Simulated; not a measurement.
## W2SeS3 and its competing phases

Theory: DFT PBE, scalar-relativistic, plane waves, PAW. All cells share a 420 eV cutoff and Γ-centred k meshes spaced at most about 0.3 Å⁻¹ (about 0.25 or finer for metals, 2π included). No spin polarisation.

The zero of energy is the elements' standard structures at the same level; no fitted shifts are applied.

Temperature and zero-point effects are left out. Weakly bound directions are ill-defined at this level, which has no dispersion term (WS2 P6_3/mmc, WSe2 P6_3/mmc). Spin–orbit coupling, which can matter for W, is left out. The reference forms of S and Se are held partly by dispersion forces, which this level lacks.

The competitors are the elements and 10 reference phases of this chemical system (from databases or known types, among them W2Se3S, W2SeS3, W3Se2S4, WS, WS2, WS3, WSe, WSe2), relaxed at the same level; other known phases may be missing.

The candidate was reached from: NaCu3Te2 type (R-3m).

```
W Se S
1.0
     2.06700    1.19338    7.47444
    -2.06700    1.19338    7.47444
     0.00000   -2.38677    7.47444
W Se S
2 1 3
Direct
  0.73221 0.73221 0.73221
  0.26779 0.26779 0.26779
  0.50000 0.50000 0.50000
  0.00000 0.00000 0.00000
  0.37952 0.37952 0.37952
  0.62048 0.62048 0.62048
```

Task: Where does it stand against these competitors?

Result: Not stable. Its formation energy is 0.783 eV/atom. The lowest competing mixture at this composition is this:

```csv
phase,space group,source,share of atoms,ΔE_f (eV/atom)
WS2,P6_3/mmc (No. 194),Materials Project,0.7500,-0.833
WSe2,P6_3/mmc (No. 194),COD,0.2500,-0.561
```

The mixture lies at -0.765 eV/atom, and the candidate lies 1.55 eV/atom above it. The candidate matches no cell in the subsets of the Crystallography Open Database and the Materials Project at hand. The margin is far too high for a likely synthesis.
